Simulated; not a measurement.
**TiAl₃ and its competing phases**

Method: DFT PBE, scalar-relativistic, plane waves, PAW. Settings: cutoff 420 eV, Γ-centred meshes spaced at most about 0.3 Å⁻¹, and about 0.25 Å⁻¹ or finer for metals (2π included), Gaussian smearing. No spin polarisation.

The zero of energy is the elements' standard structures at the same level; no fitted shifts are applied.

These are static total energies at zero pressure.

The competitors are the elements and 7 reference phases of this chemical system (from databases or known types: Ti2Al, Ti3Al, Ti3Al5, Ti5Al11, TiAl, TiAl2, TiAl3), relaxed at the same level; other known phases may be missing.

The candidate was reached from: La3Mg type (Pmm2).

```cif
data_structure
_symmetry_space_group_name_H-M 'Pmm2'
_symmetry_Int_Tables_number 25
_cell_length_a 2.8008
_cell_length_b 4.7145
_cell_length_c 4.9322
_cell_angle_alpha 90.000
_cell_angle_beta 90.000
_cell_angle_gamma 90.000
_cell_volume 65.13
loop_
_atom_site_label
_atom_site_type_symbol
_atom_site_symmetry_multiplicity
_atom_site_Wyckoff_symbol
_atom_site_fract_x
_atom_site_fract_y
_atom_site_fract_z
_atom_site_occupancy
Ti1 Ti 1 b 0.00000 0.50000 0.16295 1
Al1 Al 1 d 0.50000 0.50000 0.66399 1
Al2 Al 1 c 0.50000 0.00000 0.33383 1
Al3 Al 1 a 0.00000 0.00000 0.83922 1
```

**Question.** Where does it stand against these competitors?

**Answer.** Not the lowest form: another structure of the same formula lies lower. Its formation energy is -0.240 eV/atom. The lowest competing phase at this composition is this:

| phase | space group | source | share of atoms | ΔE_f (eV/atom) |
| --- | --- | --- | --- | --- |
| TiAl3 | I4/mmm (No. 139) | Materials Project | 1.0000 | -0.396 |

The candidate lies 156 meV/atom above this phase. The same end was reached from a Materials Project cell. It is metastable at best. Whether it is a true minimum wasn't tested by phonons.
